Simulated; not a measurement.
Here is the system:

GeSe (GeS type, space group Pnma)

```
CELL_PARAMETERS angstrom
     10.96653     0.00000     0.00000
      0.00000     3.79805     0.00000
      0.00000     0.00000     4.54632
ATOMIC_POSITIONS crystal
  Ge 0.12446 0.25000 0.11589
  Ge 0.37554 0.75000 0.61589
  Ge 0.87554 0.75000 0.88411
  Ge 0.62446 0.25000 0.38411
  Se 0.85174 0.25000 0.51083
  Se 0.64826 0.75000 0.01083
  Se 0.14826 0.75000 0.48917
  Se 0.35174 0.25000 0.98917
```

This relaxed cell (volume V₀) is scaled evenly in all directions, its shape held. The atoms relax within the cell's symmetry.

These are r2SCAN+rVV10 (plane waves to 500 eV, PAW, scalar-relativistic) values and carry that method's errors. k mesh 3×9×7 (Γ-centred), Fermi-Dirac smearing 0.05 eV. The energy includes the smearing's −TS. Stress and pressure are positive under compression. With the shape held, the modulus is that of even scaling; a crystal free to change shape is softer. GeSe was relaxed with its symmetry unable to fall. ΔE is measured from the relaxed starting cell.

The scan covers V/V₀ from 0.940 to 1.060 in 9 points.

Task: What pressure does the cell carry at V/V₀ = 0.940?

Result: 2.37 GPa.

Task: What is ΔE at V/V₀ = 0.940?

Result: 9.8 meV/atom.

Task: What is ΔE at V/V₀ = 1.060?

Result: 7.6 meV/atom.

(A scan under strain: stresses follow from slopes of the energy per volume, elastic moduli from its curvatures.)
